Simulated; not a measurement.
Formation energies at 0 K from r²SCAN (plane waves, PAW), against the elements in the same set-up, with no fitted corrections:

| phase | ΔH_f (eV/atom) |
|---|---|
| Cs3Bi, Fm-3m (Cs on 8c, Cs on 4b, Bi on 4a) | -0.491 |
| Cs3Bi2, C2/c (Bi on 8f, Cs on 8f, Cs on 4e) | -0.500 |

Q: Is CsBi2, cubic Laves (MgCu2 type) stable against these phases and the elements? Estimate its formation energy too.

A: Its ΔH_f is -0.345 eV/atom. The lowest competing mixture is 0.56 Cs3Bi2 + 0.44 Bi (fractions of atoms) at -0.278 eV/atom, so it lies 67 meV/atom below it and is stable within this set. The full set behind this holds at least three quarters of the ordered compounds of these elements in the selection from the Crystallography Open Database that was checked; others could change the result.

Standing as an ambient phase not checked: CsBi2, cubic Laves (MgCu2 type); Cs3Bi, Fm-3m (Cs on 8c, Cs on 4b, Bi on 4a); Cs3Bi2, C2/c (Bi on 8f, Cs on 8f, Cs on 4e). Perhaps ordered models of mixed-site phases: Cs3Bi, Fm-3m (Cs on 8c, Cs on 4b, Bi on 4a). All cells were relaxed under the symmetry of their starts (and spin orders); stability against distortions was not tested throughout. Scalar-relativistic: spin–orbit coupling is off unless named, which matters more the heavier the elements.

Potentials: the later of the program's two PAW sets.

Formation energies count from the lowest solids of the elements computed at the same level, not from gases.
